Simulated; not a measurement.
**SiP2O7 at a changed volume: ¹⁷O NMR of the central transition**

Cell: an entry of the Crystallography Open Database (COD), relaxed with PBE at fixed cell and then changed (volume scaled by 0.94, ions relaxed).

Space group P6_3/m (No. 176); a = 4.6195, c = 11.6737 Å, γ = 120.00°.

```csv
site,Wyckoff,site symmetry,x,y,z
Si,2b,-3..,0.0000,0.0000,0.0000
P,4f,3..,0.6667,0.3333,0.3815
O7,12i,1,0.9610,0.2877,0.0875
O13,2d,-6..,0.6667,0.3333,0.2500
```

One atom of each set is listed.

Level of theory: DFT, PBE, plane waves and PAW, scalar-relativistic, 420 eV cutoff, Γ-centred 6×6×2 k-points, Fermi–Dirac smearing 0.02 eV.

¹⁷O has I = 5/2 and Q = -25.58 mb (Pyykkö 2018); at 7.05 T its Larmor frequency is ν₀ = 40.7 MHz. Only the quadrupole interaction is simulated: positions count from each site's isotropic chemical shift, and shift anisotropy, dipolar and J coupling are left out.

**Question.** What does the ¹⁷O spectrum (static powder) show for each site?

**Answer.** 

```tsv
site	first shell	C_Q (MHz)	η	P_Q (MHz)	δ_QIS (ppm)	breadth (kHz)
O7	1 P at 1.52 Å, 1 Si at 1.76 Å, angle 133°	-7.12	0.38	7.29	-192	52.2
O13	2 P at 1.54 Å, angle 180°	-9.41	0.00	9.41	-320	67.9
```

δ_QIS = −(ν_Q²/30ν₀²)[I(I+1) − 3/4](1 + η²/3) × 10⁶ ppm with ν_Q = 3|C_Q|/[2I(2I−1)]; it falls as 1/B₀² in ppm, and the breadth as 1/B₀ in kHz.

An axis of threefold or higher order runs through O13, so V_zz lies along it and η is zero. 

At this changed cell the PBE pressure is 12 GPa. The database positions were far from equilibrium, so the relaxed structure may not be the compound's real one.

Time and hardware: the run behind this (20 atoms in its input) needed 35 s of wall time on 4 threads of Intel Xeon Platinum 8259CL (Skylake/Cascade Lake), with a peak memory of 0.88 GiB. Command: `dft run input.yaml --threads 4 --pin off --max-ram 8192MiB --backend cpu --events-out ev --progress --plain --runs-dir out`. The host was shared, and the program was a development build.
